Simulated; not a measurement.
Given:

GaAs:
```xyz
16
Lattice="6.9275 0.0000 0.0000 0.0000 6.9275 0.0000 0.0000 0.0000 6.9275" Properties=species:S:1:pos:R:3 pbc="T T T"
Ga     2.3696     2.3696     2.3696
Ga     4.5579     4.5579     4.5579
Ga     1.0942     4.5579     5.8333
Ga     5.8333     2.3696     1.0942
Ga     5.8333     1.0942     4.5579
Ga     1.0942     5.8333     2.3696
Ga     4.5579     5.8333     1.0942
Ga     2.3696     1.0942     5.8333
As     0.9696     0.9696     0.9696
As     5.9579     5.9579     5.9579
As     2.4941     5.9579     4.4334
As     4.4334     0.9696     2.4941
As     4.4334     2.4941     5.9579
As     2.4941     4.4334     0.9696
As     5.9579     4.4334     2.4941
As     0.9696     2.4941     4.4334
```

This is the PBEsol-relaxed structure.

All from DFT-PBEsol with PAW potentials, unless another level is named. Give the electronic character.

no gap, with almost no states at the Fermi level (zero-gap or semimetallic).

And the formation energy from the elements (no fitted shifts)?

-19 kJ/mol of atoms.

Predict the gap with spin–orbit coupling.

none (metallic).

Space group Pa-3. The workflow started from a Materials Project entry (that database holds measured and hypothetical structures alike); the Crystallography Open Database copy checked does not list it. It is not the phase usual at ambient conditions (space group No. 216). The cell was relaxed with PBEsol under the symmetry of its start; its stability against distortions is not shown here. The references are the lowest solids computed at this level, not always the standard phases. Spin–orbit coupling is left out wherever it is not named.

Potentials: the earlier of the program's two PAW sets. The files were generated under PBE; for other functionals the program regenerates the frozen cores, and for LDA and PBEsol the local potential too.
